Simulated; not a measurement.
**Polymorphs of HfBF**

The calculation used DFT PBE, scalar-relativistic, plane waves, PAW. All cells share a 420 eV cutoff and Γ-centred k meshes spaced at most about 0.3 Å⁻¹ (about 0.25 or finer for metals, 2π included). No spin polarisation.

Formation energies are uncorrected and refer to the elements' standard structures at the same level (F₂ as a molecule).

Temperature and zero-point effects are left out. The comparison covers the computed candidates alone. These runs have no spin–orbit coupling, which can matter for Hf.

Invented guesses were relaxed alike, and ends that match in structure were merged. ΔE counts from the first row. Coordination counts F atoms around B and Hf (those within 1.25 times the shortest such distance or 1.15 times the sum of covalent radii; the shortest distance is added where it is long for a bond; a slash parts the counts of unlike sites). The ends were matched against large subsets of the Crystallography Open Database and the Materials Project, so a missing match doesn't prove that a structure is unreported.

| # | reached from | type and space group | atoms | Å³/atom | coordination | ΔE (meV/atom) | gap on mesh (eV) | in databases |
| --- | --- | --- | --- | --- | --- | --- | --- | --- |
| 1 | BiClO type (P4/nmm) | P4/nmm (No. 129) | 6 | 12.0 | Hf 4, B 4 from 2.9 Å | 0 | 0.00 | no match |
| 2 | TmTiGe type (P4/nmm) | P4/nmm (No. 129) | 6 | 13.9 | Hf 4, B 1 | 534 | 0.00 | no match |
| 3 | HfGaAu type (P-6m2) | P-6m2 (No. 187) | 6 | 13.4 | Hf 6/6 from 3.0 Å, B 3 from 2.5 Å | 622 | 0.00 | no match |
| 4 | TbCoC type (P4_2/mmc) | P4_2/mmc (No. 131) | 6 | 14.6 | Hf 8 from 3.1 Å, B 2 from 1.9 Å | 810 | 0.00 | no match |
| 5 | random cell | P-6m2 (No. 187) | 3 | 15.0 | Hf 3, B 2 from 1.8 Å | 1476 | 0.00 | no match |
| 6 | LiHPd type (P4/mmm) | P4/mmm (No. 123) | 3 | 15.6 | Hf 8 from 3.3 Å, B 4 from 2.2 Å | 1755 | 0.00 | no match |

The lowest: Space group P4/nmm (No. 129), tetragonal, a = 3.347 Å, c = 6.402 Å. Around Hf lie 5 B at 2.34–2.47 Å and 4 F at 2.37 Å; B is surrounded by 5 Hf at 2.34–2.47 Å; F has 4 Hf at 2.37 Å and 4 F at 2.37 Å. Its energy over the elements is −1.05 eV/atom. A negative formation energy is needed for stability but isn't enough: competing phases decide. An observed structure of this formula, if there is one, may be missing.

```
Hf B F
1.0
     3.34692    0.00000    0.00000
     0.00000    3.34692    0.00000
     0.00000    0.00000    6.40241
Hf B F
2 2 2
Cartesian
  0.0000 1.6735 1.6734
  1.6735 0.0000 4.7290
  0.0000 1.6735 4.0085
  1.6735 0.0000 2.3939
  0.0000 0.0000 0.0000
  1.6735 1.6735 0.0000
```

The second: Space group P4/nmm (No. 129), tetragonal, a = 4.445 Å, c = 4.228 Å. Hf has 4 B at 2.47 Å, 4 F at 2.74 Å and 4 Hf at 3.14 Å; B has 1 F at 1.55 Å and 4 Hf at 2.47 Å; F has 1 B at 1.55 Å, 1 B at 2.68 Å and 4 Hf at 2.74 Å. The shortest distance is 2.34 Å (Hf–B) in the first and 1.55 Å (B–F) in the second. Cells relaxed within their symmetry can be saddle points.

```cif
data_structure
_symmetry_space_group_name_H-M 'P4/nmm:1'
_symmetry_Int_Tables_number 129
_cell_length_a 4.4450
_cell_length_b 4.4450
_cell_length_c 4.2281
_cell_angle_alpha 90.000
_cell_angle_beta 90.000
_cell_angle_gamma 90.000
_cell_volume 83.54
loop_
_atom_site_label
_atom_site_type_symbol
_atom_site_symmetry_multiplicity
_atom_site_Wyckoff_symbol
_atom_site_fract_x
_atom_site_fract_y
_atom_site_fract_z
_atom_site_occupancy
Hf1 Hf 2 a 0.50000 0.50000 0.00000 1
B1 B 2 c 0.50000 0.00000 0.25591 1
F1 F 2 c 0.00000 0.50000 0.37792 1
```

Some candidate types were left out of the draw beforehand, so a known form may be missing.
